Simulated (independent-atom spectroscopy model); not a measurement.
**Photoelectron survey of GeRh₂**

Material: GeRh₂, density 11.226 g/cm³ (from a cell in the Crystallography Open Database). Simulated survey. Each area is atoms × Dirac-Hartree-Slater cross section × dipole angular factor (unpolarised light) × TPP-2M mean free path, with flat transmission and tabulated elemental binding energies, so there are no chemical shifts. The TPP-2M gap parameter is set to 0, which shortens the paths if the solid is an insulator. Listed are full shells bound by more than 14 eV, with kinetic energy above 150 eV and area above 1 % of the strongest (a doublet is listed only if both partners pass the cuts on binding and kinetic energy, and then whole if its stronger partner passes 1 %); Auger lines and the 2s levels of N, O and F are left out, and shallow levels are bands in real solids.

Conditions: photon energy 1486.7 eV, 60° between source and analyser.

```
binding energy (eV)  assignment  relative intensity
               29.2    Ge 3d5/2                 5.9
               29.8    Ge 3d3/2                 4.0
               47.3    Rh 4p3/2                16.7
               50.5    Rh 4p1/2                 8.6
               81.4       Rh 4s                 8.1
              120.8    Ge 3p3/2                16.6
              124.9    Ge 3p1/2                 8.6
              180.1       Ge 3s                 8.5
              307.2    Rh 3d5/2               100.0
              311.9    Rh 3d3/2                68.9
              496.5    Rh 3p3/2                79.5
              521.3    Rh 3p1/2                39.3
              628.1       Rh 3s                27.8
             1217.0    Ge 2p3/2                54.3
             1248.1    Ge 2p1/2                26.2
```

Task: How do the shares of the listed intensity compare with the atomic fractions?

Result: Rh: 73.8 % of the intensity, 66.7 % of the atoms; Ge: 26.2 % of the intensity, 33.3 % of the atoms. Subshell cross sections and mean free paths differ from peak to peak.
